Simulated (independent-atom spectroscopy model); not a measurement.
## BaTi₄O₉: microprobe k-ratios

Material: BaTi₄O₉, density 4.475 g/cm³ (from a DFT-relaxed cell). k-ratios are calculated against notional pure-element standards by Monte Carlo with 8000 tracks; absorption is included, secondary fluorescence is not, and H to Be give no line. Absorption of lines under 1 keV comes from tables that are poor there, so their k-ratios are uncertain by tens of per cent; lines near an edge of the matrix are ill-defined too.

Input settings:

```yaml
task: "epma"
elements: ["Ba", "Ti", "O"]
counts: [1, 4, 9]
density: 4.475   # g/cm^3
beam_energy: 25.0   # keV
take_off_angle: 52.5   # deg
```

Beam 25 keV at normal incidence, take-off angle 52.5°.

| line | mass share (%) | k-ratio | k / mass fraction | escaping fraction | mean depth (nm) |
| --- | --- | --- | --- | --- | --- |
| Ba Lα | 29.0 | 0.260 | 0.90 | 0.93 | 870 |
| Ti Kα | 40.5 | 0.384 | 0.95 | 0.93 | 880 |
| O Kα | 30.4 | 0.0586 | 0.19 | 0.08 | 1000 |

Run: 1.2 s of CPU time on 1 thread of Intel(R) Xeon(R) Processor @ 2.60GHz (shared host), peak memory 0.87 GiB. The time includes the standards where they had not yet been cached.
